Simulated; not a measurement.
YbTl under compression and expansion

```cif
data_structure
_symmetry_space_group_name_H-M 'Pm-3m'
_symmetry_Int_Tables_number 221
_cell_length_a 3.8599
_cell_length_b 3.8599
_cell_length_c 3.8599
_cell_angle_alpha 90.000
_cell_angle_beta 90.000
_cell_angle_gamma 90.000
_cell_volume 57.51
loop_
_atom_site_label
_atom_site_type_symbol
_atom_site_symmetry_multiplicity
_atom_site_Wyckoff_symbol
_atom_site_fract_x
_atom_site_fract_y
_atom_site_fract_z
_atom_site_occupancy
Yb1 Yb 1 b 0.50000 0.50000 0.50000 1
Tl1 Tl 1 a 0.00000 0.00000 0.00000 1
```

The runs use the primitive cell with vectors (3.860, 0.000, 0.000), (0.000, 3.860, 0.000), (0.000, 0.000, 3.860) Å, to which the k mesh refers.

The cell is the one relaxed in the Materials Project (mp-11576), not relaxed further here; entries there can be hypothetical.

Semilocal functionals without a Hubbard term describe localised f shells poorly; where the shell is localised, the real material differs.

No spin–orbit coupling, which matters for the heavy atoms here.

All numbers are computed: DFT, PBEsol, all-electron LAPW, scalar-relativistic; DFT, PBEsol, PAW with the program's default frozen-core files, scalar-relativistic.

For LAPW: a Γ-centred 9×9×9 k mesh, Fermi–Dirac smearing of 0.05 eV, basis error target 0.25 meV/atom, no spin polarisation. PAW takes a cutoff of 420 eV at this cell (files made with PBE, cores remade for this functional). The runs share mesh, smearing and spin set-up. Plane-wave (PAW) pressures include the program's estimate of the Pulay term.

The cell above is scaled evenly, with fractional coordinates and shape held.

| V/V(cell) | V (Å³/atom) | P, LAPW (GPa) | P, PAW (GPa) |
| --- | --- | --- | --- |
| 0.9600 | 27.603 | -1.46 | -1.48 |
| 0.9800 | 28.178 | -2.18 | -2.20 |
| 1.0000 | 28.753 | -2.81 | -2.83 |
| 1.0200 | 29.329 | -3.36 | -3.38 |
| 1.0400 | 29.904 | -3.84 | -3.86 |

Cost: 10 timed runs behind this (inputs of 2 atoms) took 5.9 to 60 s of wall time each (median 27 s), on one thread of Arm Neoverse V1. Launch command: `dft run input.yaml --threads 1 --pin off --max-ram 3072MiB --backend cpu --events-out ev --progress --plain --runs-dir out`. The hosts were shared with other jobs. The program was a development build.
